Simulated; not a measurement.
LiTbCu$_{2}$P$_{2}$:
```cif
data_Cu2LiP2Tb
_chemical_formula_sum 'Li1 Tb1 Cu2 P2'
_space_group_name_H-M_alt 'P 1'
_space_group_IT_number 1
_cell_length_a 3.96806
_cell_length_b 3.96806
_cell_length_c 6.60288
_cell_angle_alpha 90.000
_cell_angle_beta 90.000
_cell_angle_gamma 120.000
loop_
_space_group_symop_operation_xyz
  'x, y, z'
loop_
_atom_site_label
_atom_site_type_symbol
_atom_site_fract_x
_atom_site_fract_y
_atom_site_fract_z
_atom_site_occupancy
Li1 Li 0.00000 0.00000 0.50000 1
Tb1 Tb 0.00000 0.00000 0.00000 1
Cu1 Cu 0.33333 0.66667 0.66507 1
Cu2 Cu 0.66667 0.33333 0.33493 1
P1 P 0.33333 0.66667 0.26373 1
P2 P 0.66667 0.33333 0.73627 1
```
The run started spin-polarised and ended ferromagnetic.

Relaxed with r²SCAN.

Question: Tabulate the valence density and the electron localisation function along the shortest Li–P contact (2.77 Å), DFT-r²SCAN with PAW potentials.

Answer: 

```csv
distance from Li (Å),density (e/Å³),ELF
0.28,5.12,0.98
0.42,2.17,0.84
0.55,0.57,0.24
0.69,0.14,0.03
0.83,0.09,0.02
0.97,0.10,0.08
1.11,0.12,0.25
1.25,0.15,0.42
1.39,0.20,0.55
1.52,0.26,0.65
1.66,0.35,0.72
1.80,0.47,0.76
1.94,0.59,0.76
2.08,0.66,0.68
2.22,0.59,0.42
2.36,0.40,0.09
2.49,0.19,0.00
```

The density is the valence pseudo-density with augmentation charge, so density and ELF within about 1 Å of a nucleus are not all-electron values.

Space group P-3m1. The first step of the workflow began from a Materials Project structure, measured or hypothetical; the Crystallography Open Database copy checked does not list it. Whether it is the stable phase at ambient conditions was not checked. The r²SCAN relaxation kept the symmetry of its start; its stability against distortions is not shown here. Magnetic state: ferromagnetic, the only order run, not a proven ground state. The 4f shell is in the valence, and the state reached may lie above the lowest one. Other orbital occupations within this spin state were not tried. No Hubbard U is applied. Scalar-relativistic: spin–orbit coupling is off unless named, which matters more the heavier the elements.

Potentials: the later of the program's two PAW sets.
